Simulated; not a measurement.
SiO₂:
```xyz
6
Lattice="0.0000 3.7304 3.7304 3.7304 0.0000 3.7304 3.7304 3.7304 0.0000" Properties=species:S:1:pos:R:3 pbc="T T T"
Si     5.5955     5.5955     5.5955
Si     3.7304     3.7304     3.7304
O      2.7978     2.7978     4.6629
O      2.7978     4.6629     2.7978
O      4.6629     4.6629     4.6629
O      4.6629     2.7978     2.7978
```

Relaxed with PBE. DFT-PBE with PAW potentials gives a gap of 5.37 eV.

Task: What gap does HSE06 give on the same cell (PAW)?

Result: 7.08 eV, 1.71 eV more. The hybrid was solved on a coarser mesh and at special points; its gap is the smallest among all of these.

| k | v1 PBE | c1 PBE | v1 HSE06 | c1 HSE06 |
|---|---|---|---|---|
| Γ | -0.01 | 5.37 | -0.01 | 7.08 |
| X | -0.64 | 8.24 | (withheld) | (withheld) |
| L | 0.00 | 7.46 | (withheld) | (withheld) |
| W | -0.78 | 8.69 | (withheld) | (withheld) |
| K | -0.48 | 8.47 | (withheld) | (withheld) |

Task: Top valence (v1) and lowest conduction level (c1) in eV from each method's valence maximum (which need not be a listed point): supply the withheld HSE06 values.

Result: 
- W, v1 HSE06: -0.82
- W, c1 HSE06: 10.37
- K, v1 HSE06: -0.50
- K, c1 HSE06: 10.21
- L, v1 HSE06: 0.00
- L, c1 HSE06: 9.40
- X, v1 HSE06: -0.67
- X, c1 HSE06: 10.00

Cost on shared cores: the PBE run (SCF on a 7×7×7 mesh, then bands and DOS) very roughly 17 core-seconds, the HSE06 run (SCF on 4×4×4, then a few points) about 2.5 core-minutes (a rough figure); the tasks are unlike.

Space group Fd-3m. This is a known high-temperature phase of the composition, computed here at zero pressure and temperature. The cell was relaxed with PBE under the symmetry of its start. At this level the phase is dynamically unstable (imaginary phonons).

Potentials: the later of the program's two PAW sets.
